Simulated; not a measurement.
The relaxed structure here is a generated cell of Nb2C: the first start was made by placing the elements on the sites of a structure type, and the end was not matched to a known phase here, so it may be hypothetical.

The end point of a relaxation of Nb$_{2}$C. Calculation: PBEsol (plane waves to 420 eV, PAW, scalar-relativistic).

```xyz
9
Lattice="6.4436 0.0000 0.0000 -3.2218 5.5803 0.0000 0.0000 0.0000 3.2017" Properties=species:S:1:pos:R:3 pbc="T T T"
Nb     1.6369     0.0000     0.0000
Nb    -0.8185     1.4176     0.0000
Nb     2.4033     4.1627     0.0000
Nb     3.7547     0.0000     1.6009
Nb    -1.8774     3.2517     1.6009
Nb     1.3444     2.3286     1.6009
C      0.0000     0.0000     1.6009
C      0.0000     3.7202     0.0000
C      3.2218     1.8601     0.0000
```

Question: Determine the symmetry and give the standard cell with its independent sites.

Answer: Space group P-62m (No. 189); a = 6.4436 Å, b = 6.4436 Å, c = 3.2017 Å, α = 90.00°, β = 90.00°, γ = 120.00°

| atom | site | symmetry | x | y | z |
|---|---|---|---|---|---|
| Nb | 3f | m2m | 0.0000 | 0.2540 | 0.0000 |
| Nb | 3g | m2m | 0.4173 | 0.4173 | 0.5000 |
| C | 1b | -62m | 0.0000 | 0.0000 | 0.5000 |
| C | 2c | -6.. | 0.3333 | 0.6667 | 0.0000 |

This is the AFLOW prototype A2B_hP9_189_fg_bc (C22, as in Fe2P).

Question: Give the shortest distances between elements (the closest pairs, up to four, under 3.6 Å).

Answer: C–Nb 2.29 Å; Nb–Nb 2.65 Å; C–C 3.20 Å.

```yaml
volume_per_atom: 12.79 Å³
band_gap: no gap (metallic)
Density of states at the Fermi level: about 0.74 states/eV/atom (0.05 eV Fermi–Dirac broadening, 9×9×15 k-mesh)
```

No spin polarisation in the result.

The run could not lose the symmetry of its start, so the end can be a saddle point.
